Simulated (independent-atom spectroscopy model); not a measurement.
## X-ray reflectivity of Si / GaAs

Calculated: specular X-ray reflectivity by Parratt recursion with Névot-Croce roughness and Henke factors; no beam divergence or background; θ is the grazing angle of incidence, not 2θ. Photon energy 6930.3 eV; layers from the top.

```
layer  density (g/cm³)  thickness (nm)  roughness of its top (nm)
   Si             2.24            8.15                       0.68
 GaAs             5.32       substrate                       0.71
```

(θ (°), log₁₀ R): (0.100, -0.01), (0.150, -0.02), (0.200, -0.03), (0.250, -0.04), (0.300, -0.07), (0.350, -0.22), (0.400, -1.64), (0.450, -2.14), (0.500, -2.05), (0.550, -2.03), (0.600, -2.09), (0.650, -2.20), (0.700, -2.37), (0.750, -2.59), (0.800, -2.86), (0.850, -3.23), (0.900, -3.75), (0.950, -4.71), (1.000, -5.10), (1.050, -4.22), (1.100, -3.92), (1.150, -3.80), (1.200, -3.77), (1.250, -3.81), (1.300, -3.91), (1.350, -4.07), (1.400, -4.29), (1.450, -4.59), (1.500, -5.02), (1.550, -5.75), (1.600, -7.63), (1.650, -5.78), (1.700, -5.36), (1.750, -5.17), (1.800, -5.11), (1.850, -5.12), (1.900, -5.19), (1.950, -5.32), (2.000, -5.51), (2.050, -5.76)

The reflectivity stays below one half from 0.4° on. Away from its ends the grid shows 3 minima deeper than 0.02 in log₁₀ R, and log₁₀ R is -5.8 at 2.05°.
